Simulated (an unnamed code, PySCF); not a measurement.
Question: Find candidates with highest occupied level -8.8 to -6.3 eV (PBE/def2-TZVP, PySCF); atomisation energy 480 to 680 kcal/mol (CCSD(T)/CBS(cc-pV(Q+d)Z,cc-pV(5+d)Z) + [CCSDT(Q) - CCSD(T)]/cc-pV(D+d)Z + core + X2C, the unnamed code).

Answer: One answer among several that fit: 

```tsv
substance	highest occupied level	atomisation energy	conditions
HF3SSi (SMILES F[Si](F)(F)S)	-7.29 eV	596.5 kcal/mol	gas phase, geometry PBE0-D3(BJ)/def2-SVP; electronic, to ground-state atoms. No spin-orbit coupling
```

Stability and synthesis are not judged here.
